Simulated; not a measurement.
NaCrO2:
```yaml
crystal:
  lattice:
    - [5.37193, 1.48904, 0.00000]
    - [-5.37193, 1.48904, 0.00000]
    - [-0.73776, 0.00000, 4.98358]
  atoms:
    - { symbol: Na, position: [0.75000, 0.25000, 0.25000] }
    - { symbol: Cr, position: [0.00000, 0.00000, 0.00000] }
    - { symbol: O, position: [0.40063, 0.59937, 0.13169] }
    - { symbol: O, position: [0.09937, 0.90063, 0.36831] }
    - { symbol: Na, position: [0.25000, 0.75000, 0.75000] }
    - { symbol: Cr, position: [0.50000, 0.50000, 0.50000] }
    - { symbol: O, position: [0.90063, 0.09937, 0.63169] }
    - { symbol: O, position: [0.59937, 0.40063, 0.86831] }
```
The run is spin-polarised; directions of the spins, atom by atom: 0 ↑ 0 0 0 ↓ 0 0.

Relaxed with PBEsol.

Problem. Map the valence electron density (e/Å³), cut off at 3 on the plane through (0.750, 0.250, 0.250) spanned by u = [0, 0, 1] and v = [1, -1, 0] in lattice vectors, from PBEsol (plane waves, PAW).

Solution. x is the fraction of u, y of v (the angle between them is 98°; rows are the nearest grid lines); atoms in the plane: Na at (0.00, 0.00), Cr at (0.75, 0.25), O at (0.88, 0.65), O at (0.12, 0.35), Na at (0.50, 0.50), Cr at (0.25, 0.75), O at (0.38, 0.15), O at (0.62, 0.85).
```
|@@@*                  *@@@|
|@#:                   .+@@|
|.             .:::.     ..|
|           .:*@@@@%-.     |
|    .:--:..:=@@@@@*:.     |
|  .+@@@@@@-..::::..       |
| .:@@@@@@@=.              |
|-:.-%@@@#:.        .-*%%*-|
|*:.               :+@@@@@*|
|.                 .:+%%*-.|
|             .     ..::.. |
|         .*@@@@@:         |
|         :@@@@@*.         |
| ..::..     .             |
|.-*%%+:.                 .|
|*@@@@@+:               .:*|
|-*%%*-.        .:#@@@%-.:-|
|              .=@@@@@@@:. |
|       ..::::..-@@@@@@+.  |
|     .:*@@@@@=:..:--:.    |
|     .-%@@@@*:.           |
|..     .:::.             .|
|@@+.                   :#@|
|@@@*                  *@@@|
```
Scale: ten equal steps from 0.030 (start of ' ') to 3.00 (end of '@'), in the order ' .:-=+*#%@'; x runs from 0.000 to 1.00, y from 0.000 (bottom) to 1.00 (top).

The density is the valence pseudo-density with augmentation charge, so density and ELF within about 1 Å of a nucleus are not all-electron values.

Space group C2/m. The workflow started from a Materials Project entry (that database holds measured and hypothetical structures alike); the Crystallography Open Database copy checked does not list it. Whether it is the stable phase at ambient conditions was not checked. The cell lies within 0.15 Å of space group R-3m, so the lower symmetry may be a remainder of the relaxation or due to the spin order. Symmetry was held in the PBEsol relaxation, as lowered by the spin order; whether a distortion lowers the energy is not shown. Magnetic state: antiferromagnetic, chosen from 4 collinear starts compared on coarse meshes (ties went to the first, and starts can fall back to one state), not a proven ground state. No Hubbard U is applied.

Potentials: the later of the program's two PAW sets.
